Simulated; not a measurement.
An input:

Input:
```yaml
crystal:
  lattice:
    - [0.0, 5.748608573, 5.748608573]
    - [5.748608573, 0.0, 5.748608573]
    - [5.748608573, 5.748608573, 0.0]
  atoms:
    - { symbol: K, position: [0.75, 0.75, 0.75] }
    - { symbol: K, position: [0.25, 0.25, 0.25] }
    - { symbol: Y, position: [0.7597875068, 0.7597875068, 0.2402124932] }
    - { symbol: Y, position: [0.2402124932, 0.2402124932, 0.7597875068] }
    - { symbol: Y, position: [0.2402124932, 0.7597875068, 0.7597875068] }
    - { symbol: Y, position: [0.7597875068, 0.2402124932, 0.2402124932] }
    - { symbol: Y, position: [0.7597875068, 0.2402124932, 0.7597875068] }
    - { symbol: Y, position: [0.2402124932, 0.7597875068, 0.2402124932] }
    - { symbol: F, position: [0.8879208802, 0.8879208802, 0.3362373594] }
    - { symbol: F, position: [0.1120791198, 0.1120791198, 0.6637626406] }
    - { symbol: F, position: [0.1120791198, 0.6637626406, 0.1120791198] }
    - { symbol: F, position: [0.8879208802, 0.3362373594, 0.8879208802] }
    - { symbol: F, position: [0.8879208802, 0.8879208802, 0.8879208802] }
    - { symbol: F, position: [0.1120791198, 0.1120791198, 0.1120791198] }
    - { symbol: F, position: [0.6637626406, 0.1120791198, 0.1120791198] }
    - { symbol: F, position: [0.3362373594, 0.8879208802, 0.8879208802] }
    - { symbol: F, position: [0.5, 0.5, 0.8314348693] }
    - { symbol: F, position: [0.5, 0.5, 0.1685651307] }
    - { symbol: F, position: [0.8314348693, 0.1685651307, 0.5] }
    - { symbol: F, position: [0.1685651307, 0.8314348693, 0.5] }
    - { symbol: F, position: [0.8314348693, 0.5, 0.5] }
    - { symbol: F, position: [0.1685651307, 0.5, 0.5] }
    - { symbol: F, position: [0.5, 0.8314348693, 0.1685651307] }
    - { symbol: F, position: [0.5, 0.1685651307, 0.8314348693] }
    - { symbol: F, position: [0.5, 0.8314348693, 0.5] }
    - { symbol: F, position: [0.5, 0.1685651307, 0.5] }
    - { symbol: F, position: [0.1685651307, 0.5, 0.8314348693] }
    - { symbol: F, position: [0.8314348693, 0.5, 0.1685651307] }
kpoints:
  mp_grid: { grid: [4, 4, 4] }
  band_path:
    path:
      - [[0.0, 0.0, 0.0], [0.5, 0.0, 0.5], [0.625, 0.25, 0.625]]  # Γ-X-U
      - [[0.375, 0.375, 0.75], [0.0, 0.0, 0.0], [0.5, 0.5, 0.5], [0.5, 0.25, 0.75], [0.5, 0.0, 0.5]]  # K-Γ-L-W-X
      - [VBM, CBM]
    npoints: 10
basis: { xc_grid: 2 }
hamiltonian:
  xc: pbesol
  pseudopotentials: { kind: paw }
scf:
  n_extra_bands: 40
  convergence: { dr2_threshold: 0.0000000001 }
  occupations: { method: fixed }
checkpoint: { write: static.run }
output:
  forces: true
  stress: true
  eigenvalues: true
  cutoff_correction: 700 eV
  dos:
    e_range: [-15.0, 12.0]
    de: 0.05
    nscf_kmesh: { grid: [7, 7, 7] }
    projected: { site_lists: { cell: [F, K, Y] } }
```

Question: How many symmetry operations and irreducible k-points will the run report?

Answer: 48 operations, 8 of 64 k-points.

Question: With a cutoff of 420 eV, how many plane waves at Γ?

Answer: 7391.

It took roughly 5 core-minutes on shared server cores.

Space group Fm-3m. The first step of the workflow began from a Materials Project structure, measured or hypothetical; the Crystallography Open Database files this formula in space group No. 225, but the cells were not matched. Its standing as an ambient phase is unchecked. Symmetry was held in the PBEsol relaxation; whether a distortion lowers the energy is not shown. No spin polarisation was allowed.

Potentials: the later of the program's two PAW sets.

The program is a plane-wave DFT code.
